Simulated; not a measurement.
Consider the following.

BP:
Space group P6₃mc (No. 186); a = 3.158 Å, b = 3.158 Å, c = 5.242 Å, α = 90.00°, β = 90.00°, γ = 120.00°

```csv
atom,site,symmetry,x,y,z
B,2b,3m.,0.3333,0.6667,0.0005
P,2b,3m.,0.3333,0.6667,0.3745
```

This is the LDA-relaxed structure.

All from LDA (plane waves, PAW), unless another level is named. Estimate the largest static χ(2) component.

15 pm/V.

Predict the static dielectric constant ε0 (ions relaxed, cell fixed).

9.15 (xx = yy), 9.79 (zz).

Space group P6_3mc (wurtzite). The workflow started from a Materials Project entry (that database holds measured and hypothetical structures alike); the Crystallography Open Database copy checked does not list it. It is not the phase usual at ambient conditions (space group No. 216). The LDA relaxation kept the symmetry of its start; phonons on a q-mesh show no instability.

Potentials: the earlier of the program's two PAW sets. The files were generated under PBE; for other functionals the program regenerates the frozen cores, and for LDA and PBEsol the local potential too.
